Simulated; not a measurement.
YbSi$_{2}$Rh$_{2}$ (I4/mmm), relaxed and computed with several functionals (plane waves, PAW).

```json
[
 {"functional": "r²SCAN", "a (Å)": "…", "c (Å)": "…", "V (Å³/atom)": "…", "ΔH_f (eV/atom)": "…", "B₀ by P(V) fit (GPa)": "…"},
 {"functional": "LDA", "a (Å)": "3.982", "c (Å)": "9.822", "V (Å³/atom)": "15.57", "ΔH_f (eV/atom)": "-1.10", "B₀ by P(V) fit (GPa)": "159"},
 {"functional": "PBEsol", "a (Å)": "4.013", "c (Å)": "9.906", "V (Å³/atom)": "15.95", "ΔH_f (eV/atom)": "-1.09", "B₀ by P(V) fit (GPa)": "149"}
]
```

Task: Some entries are withheld; supply them.

Result: 
- r²SCAN, a (Å): 4.042
- r²SCAN, c (Å): 9.937
- r²SCAN, V (Å³/atom): 16.24
- r²SCAN, ΔH_f (eV/atom): -1.12
- r²SCAN, B₀ by P(V) fit (GPa): 145

Caveat: open 4f shells can settle in a state that is not the lowest. Standing as an ambient phase not checked: YbSi2Rh2, I4/mmm (Yb on 2a, Si on 4e, Rh on 4d). All cells were relaxed under the symmetry of their starts (and spin orders); stability against distortions was not tested throughout. Rows with no word on spin ran without spin polarisation. No Hubbard U is applied. Scalar-relativistic: spin–orbit coupling is off unless named, which matters more the heavier the elements.

Potentials: the later of the program's two PAW sets.

The program is a plane-wave DFT code.

Formation energies count from the lowest solids of the elements computed at the same level, not from gases.
